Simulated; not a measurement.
Values for one crystal, relaxed and computed with an electronic-structure code at the PBE level (PAW); other levels are named.

| Property | Result |
|---|---|
| Volume per atom | 8.43 Å³ |
| Band gap | 4.44 eV (indirect) |
| Debye temperature from the elastic constants | 1180 K |
| Electronic dielectric constant ε∞ (DFPT) | 5.19 |
| Mechanical stability | stable (all eigenvalues of C positive) |
| Zone-centre stability | no imaginary mode at Γ |
| Pressure derivative B′ | 4.0 |

### Question
Which compound is it?
A. AlN, rock salt
B. TePb, rock salt
C. NaF, rock salt
D. YN, rock salt

### Answer
A, AlN, rock salt

Space group Fm-3m (rock salt). This is a known high-pressure phase of the composition, computed here at zero pressure and temperature. The cell was relaxed with PBE under the symmetry of its start.

Potentials: the later of the program's two PAW sets.
